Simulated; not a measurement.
MoN (rock salt), relaxed with LDA (plane waves, PAW): a = 4.2675 Å, b = 4.2675 Å, c = 4.2675 Å, α = 90.00°, β = 90.00°, γ = 90.00°.

```
Quantity                              Value
------------------------------------  -----
ΔH_f (eV/atom)                        -0.38
B₀ by P(V) fit (GPa)                    378
highest Γ mode, no LO–TO term (cm⁻¹)    217
```

Problem. The same phase is relaxed and computed with PBEsol in the same code. What are the cell and these values now?

Solution. a = b = c = 4.292 Å, α = β = γ = 90.00°.

* **ΔH_f (eV/atom)**: -0.20
* **B₀ by P(V) fit (GPa)**: 359
* **highest Γ mode, no LO–TO term (cm⁻¹)**: 192

Standing as an ambient phase not checked: MoN, rock salt. Unstable at this level: MoN, rock salt with LDA; MoN, rock salt with PBEsol. All cells were relaxed under the symmetry of their starts (and spin orders); stability against distortions was not tested throughout. Named crystals with no word on spin ran without spin polarisation. Spin–orbit coupling is left out wherever it is not named.

Potentials: the earlier of the program's two PAW sets. The files were generated under PBE; for other functionals the program regenerates the frozen cores, and for LDA and PBEsol the local potential too.

The program is a plane-wave DFT code.

Formation energies count from the lowest solids of the elements computed at the same level, not from gases.
